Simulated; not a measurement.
Na₂S:
```cif
data_Na4S2
_chemical_formula_sum 'S2 Na4'
_space_group_name_H-M_alt 'P63/mmc'
_space_group_IT_number 194
_space_group_name_Hall '-P 6c 2c'
_cell_length_a 4.62859
_cell_length_b 4.62859
_cell_length_c 6.49917
_cell_angle_alpha 90.000
_cell_angle_beta 90.000
_cell_angle_gamma 120.000
loop_
_atom_site_label
_atom_site_type_symbol
_atom_site_symmetry_multiplicity
_atom_site_Wyckoff_symbol
_atom_site_fract_x
_atom_site_fract_y
_atom_site_fract_z
_atom_site_occupancy
S1 S 2 c 0.33333 0.66667 0.25000 1
Na1 Na 2 a 0.00000 0.00000 0.00000 1
Na2 Na 2 d 0.66667 0.33333 0.25000 1
```

Relaxed at zero pressure with plane-wave PAW r²SCAN.

**Question.** The volume is lowered by 6 % and shape and atoms relax at that volume. What pressure results, and how do the axes share the change?

**Answer.** 2.0 GPa; a -1.1 %, b -1.1 %, c -3.8 %; the energy rises by 7 meV/atom.

**Question.** The gap sampled on the k-mesh is 2.48 eV before. And after?

**Answer.** 2.67 eV.

**Question.** Give the new structure.

**Answer.** 
Space group P6₃/mmc (No. 194); a = b = 4.5764 Å, c = 6.2493 Å, α = β = 90.00°, γ = 120.00°

```json
[
 {"atom": "S", "site": "2c", "symmetry": "-6m2", "x": "0.3333", "y": "0.6667", "z": "0.2500"},
 {"atom": "Na", "site": "2a", "symmetry": "-3m.", "x": "0.0000", "y": "0.0000", "z": "0.0000"},
 {"atom": "Na", "site": "2d", "symmetry": "-6m2", "x": "0.6667", "y": "0.3333", "z": "0.2500"}
]
```

The phase is kept; no other phase was compared at this pressure.

Space group P6_3/mmc. The workflow started from an entry of the Crystallography Open Database (COD), which files this formula under 2 space groups. Its standing as an ambient phase is unchecked. Symmetry was held in the r²SCAN relaxation; its stability against distortions is not shown here. The volume moved by -34 % from the start of the relaxation. The volume fell by over 15 % from the filed cell, which may lack light atoms or belong to other conditions.

Potentials: the later of the program's two PAW sets.
